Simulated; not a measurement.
**Is this BeCd4Te stable against decomposition?**

Level of theory: DFT PBE, scalar-relativistic, plane waves, PAW. All cells share a 420 eV cutoff and Γ-centred k meshes spaced about 0.3 Å⁻¹ or finer (0.25 for metals, 2π included). No spin polarisation.

The zero of energy is the elements' standard structures at the same level; no fitted shifts are applied.

These are static total energies at zero pressure. These runs have no spin–orbit coupling, which can matter for Te. The reference form of Te is held partly by dispersion forces, which this level lacks.

The competitors are the elements and 3 reference phases of this chemical system (from databases or known types: BeTe, CdTe, CdTe2), relaxed at the same level; other known phases may be missing.

The candidate was reached from: a cell proposed by chemical analogy.

```cif
data_structure
_symmetry_space_group_name_H-M 'P4/nmm:1'
_symmetry_Int_Tables_number 129
_cell_length_a 3.8746
_cell_length_b 3.8746
_cell_length_c 21.1736
_cell_angle_alpha 90.000
_cell_angle_beta 90.000
_cell_angle_gamma 90.000
_cell_volume 317.87
loop_
_atom_site_label
_atom_site_type_symbol
_atom_site_symmetry_multiplicity
_atom_site_Wyckoff_symbol
_atom_site_fract_x
_atom_site_fract_y
_atom_site_fract_z
_atom_site_occupancy
Be1 Be 2 a 0.50000 0.50000 0.00000 1
Cd1 Cd 2 c 0.50000 0.00000 0.24498 1
Cd2 Cd 2 c 0.50000 0.00000 0.39277 1
Cd3 Cd 2 c 0.00000 0.50000 0.30851 1
Cd4 Cd 2 c 0.00000 0.50000 0.45967 1
Te1 Te 2 c 0.50000 0.00000 0.92698 1
```

The lowest competing mixture at this composition:

```json
{"phase": "Be", "space group": "-", "source": "element", "share of atoms": "0.1667", "ΔE_f (eV/atom)": "0.000"}
{"phase": "Cd", "space group": "-", "source": "element", "share of atoms": "0.5000", "ΔE_f (eV/atom)": "-0.0060"}
{"phase": "CdTe", "space group": "F-43m (No. 216)", "source": "COD", "share of atoms": "0.3333", "ΔE_f (eV/atom)": "-0.464"}
```

The lowest database cell of Cd (-0.0060) lies slightly below the reference, hence the non-zero entry.

Q: What are the hull's energy here, the candidate's formation energy and its margin?

A: The hull lies at -0.158 eV/atom, the weighted sum of the last column. The candidate has 0.018 eV/atom, which is 176 meV/atom above it. The candidate matches no cell in the subsets of the Crystallography Open Database and the Materials Project at hand. It is metastable at best. Phonons aren't part of this comparison.
